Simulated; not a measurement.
A geometry of ZnCu away from equilibrium: the start of the relaxation of a relaxed ZnCu cell, doubled along one cell vector, shaken by Gaussian noise of σ = 0.08 Å a coordinate. These are PBE (plane waves to 420 eV, PAW, scalar-relativistic) values and carry that method's errors. Γ-centred k-mesh 10×5×12 on the run's cell (coarser than for final values), Fermi–Dirac smearing 0.05 eV.

```xyz
8
Lattice="-1.8283 1.8283 3.9011 3.6566 -3.6566 7.8021 1.8283 1.8283 -3.9011" Properties=species:S:1:pos:R:3 pbc="T T T"
Zn    -0.0738     1.8555     1.9533
Zn     1.8700     0.0281     5.9267
Zn     0.1152    -0.1252     0.0668
Zn     1.8196    -1.8707     3.8311
Cu    -0.0764    -0.0479     3.7695
Cu     1.7257    -1.9423     7.8685
Cu     1.8447    -0.0544     1.9135
Cu     3.5912    -1.8029     5.7855
```

### Question
Give the Cartesian forces on all atoms (eV/Å).

### Answer
```csv
atom,Fx,Fy,Fz
Zn1,0.22,-0.44,-0.18
Zn2,-0.25,-0.30,-0.16
Zn3,-0.87,0.53,-0.21
Zn4,-0.35,-0.13,0.21
Cu5,0.55,-0.09,0.44
Cu6,0.49,0.51,-0.37
Cu7,0.11,0.19,0.01
Cu8,0.10,-0.28,0.27
```

### Question
What is the pressure?

### Answer
+1.5 GPa, compression positive.

### Question
How much energy per atom can still be gained by relaxing?

### Answer
0.03 eV/atom; the path ends in I4₁/amd (No. 141).

No spin polarisation in the result.

The end of the path is a generated cell of ZnCu: the first start was made by placing the elements on the sites of a structure type, and the end was not matched to a known phase here, so it may be hypothetical. Known forms of ZnCu include space group No. 221.
